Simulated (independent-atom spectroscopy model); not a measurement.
Model calculation of the angle-resolved photoelectron peak ratio of a uniform film on a substrate, with effective attenuation lengths from TPP-2M inelastic mean free paths (nominal band gaps) corrected for elastic scattering by the single-scattering albedo, Dirac-Hartree-Slater cross sections, magic-angle geometry in the dipole approximation. Angles are from the surface normal. Film BaTiO₃ (5.89 g/cm³) on InP (4.81 g/cm³), photon energy 5414.7 eV, peaks Ti 1s (film) and In 2p3/2 (substrate).

Attenuation lengths: 0.835 nm for the film peak in the film, 2.47 nm for the substrate peak in the film and 2.98 nm in the substrate.

Problem. The model is R = R∞·[1 − exp(−d/(L_f cos θ))]/exp(−d/(L_s cos θ)), with L_f and L_s the lengths of the film and substrate peaks in the film, and R∞ = 0.1651 the ratio of the two bulk signals. How thick is the film?

```csv
emission angle (°),film/substrate ratio
0,0.103
10,0.104
20,0.109
30,0.118
40,0.132
45,0.142
50,0.155
55,0.172
```

Solution. d = 0.57 nm. At normal emission 1 − exp(−d/L_f) = 0.495 and exp(−d/L_s) = 0.794, which gives R ≈ 0.103.
